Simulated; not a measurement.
Data:

GaSb:
```xyz
2
Lattice="3.5365 0.0000 0.0000 0.0000 3.5365 0.0000 0.0000 0.0000 3.5365" Properties=species:S:1:pos:R:3 pbc="T T T"
Ga     0.0000     0.0000     0.0000
Sb     1.7682     1.7682     1.7682
```

This is the PBEsol-relaxed structure.

Question: All from PBEsol (plane waves, PAW), unless another level is named. Predict the bulk modulus (Birch–Murnaghan fit).

Answer: 61.1 GPa.

Question: And the highest zone-centre frequency?

Answer: 97 cm⁻¹.

Question: Give the elastic constants (relaxed ions, GPa).

Answer: C11 = 52.8, C12 = 65.6, C44 = 15.1.

Space group Pm-3m (CsCl type). A made-up cell: these elements were put on the sites of a structure type; neither database checked (COD, Materials Project) lists it. It is not the phase usual at ambient conditions (space group No. 216). The cell was relaxed with PBEsol under the symmetry of its start. At this level the phase is mechanically unstable. As this level gives no gap, shear constants depend on the k-mesh and smearing (Fermi–Dirac, 0.1 eV here). As this level gives no gap, phonon frequencies hold no LO–TO term and depend on the k-mesh and smearing (Fermi–Dirac, 0.1 eV here). On the denser mesh and wider smearing of the elastic run this cell carries a stress of 0.3 GPa. Spin–orbit coupling is left out wherever it is not named.

Potentials: the earlier of the program's two PAW sets. The files were generated under PBE; for other functionals the program regenerates the frozen cores, and for LDA and PBEsol the local potential too.
